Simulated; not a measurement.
### Question
Free-standing sheets of HSi4, diamond (111) sheet of 4 bilayers layer and CaF2, 1T MX2-type layer are relaxed with plane-wave PAW PBE. Aligned at the vacuum level, what band offsets and what type of junction result?

### Answer
HSi4: VBM -4.79, CBM -3.79 eV; CaF2: VBM -8.79, CBM -1.72 eV. Valence offset 4.00 eV (HSi4 higher), conduction offset 2.07 eV (HSi4 lower): type I (straddling).

Mismatch of the primitive lattice constants: 3.872 against 3.610 Å, 7.3 %.

Natural alignment of Kohn–Sham levels: no interface dipole, strain or quasiparticle shift.

All cells were relaxed under the symmetry of their starts (and spin orders); stability against distortions was not tested throughout. Constructed layers (a layer type filled with these elements): HSi4, diamond (111) sheet of 4 bilayers layer; CaF2, 1T MX2-type layer.

Potentials: the later of the program's two PAW sets.

Edges and masses are those of Kohn–Sham bands, whose gap is no quasiparticle gap.
